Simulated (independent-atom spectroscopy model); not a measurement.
Model calculation of the specular X-ray reflectivity by Parratt recursion with Névot-Croce roughness and Henke factors; no beam divergence or background; θ is the grazing angle of incidence, not 2θ. Photon energy 10000 eV (λ = 1.2398 Å).

Task: A film of CoSi₂ lies on SiO₂ (density 2.2 g/cm³, roughness 0.9 nm). What thickness, density and surface roughness give this curve?

```tsv
θ (°)	log₁₀ R
0.08	-0.02
0.11	-0.02
0.14	-0.03
0.17	-0.05
0.2	-0.08
0.23	-0.16
0.26	-0.72
0.29	-1.18
0.32	-1.17
0.35	-1.91
0.38	-2.02
0.41	-1.80
0.44	-2.11
0.47	-2.85
0.5	-2.55
0.53	-2.41
0.56	-2.70
0.59	-3.37
0.62	-3.13
0.65	-2.93
0.68	-3.14
0.71	-3.73
0.74	-3.73
0.77	-3.44
0.8	-3.53
0.83	-3.99
0.86	-4.32
0.89	-3.97
0.92	-3.93
0.95	-4.24
0.98	-4.75
1.01	-4.54
1.04	-4.38
1.07	-4.54
1.1	-5.01
1.13	-5.13
1.16	-4.88
1.19	-4.91
1.22	-5.24
1.25	-5.62
1.28	-5.43
1.31	-5.34
1.34	-5.53
1.37	-5.94
1.4	-6.01
1.43	-5.84
1.46	-5.90
1.49	-6.22
1.52	-6.51
1.55	-6.39
1.58	-6.35
1.61	-6.55
1.64	-6.90
1.67	-6.96
1.7	-6.86
1.73	-6.95
1.76	-7.24
1.79	-7.48
1.82	-7.43
1.85	-7.43
```

Result: The curve was made with thickness 26.1 nm, density 4.37 g/cm³ and roughness 0.78 nm. In a fit the fringe spacing fixes the thickness, the fringe contrast, and the critical angle where the film's is the higher one, the density, and the decay at high angle the roughness. Three successive clear minima on this grid, from 1.52° to 1.79°, give λ/(2Δsin θ) ≈ 26 nm without a refraction correction.
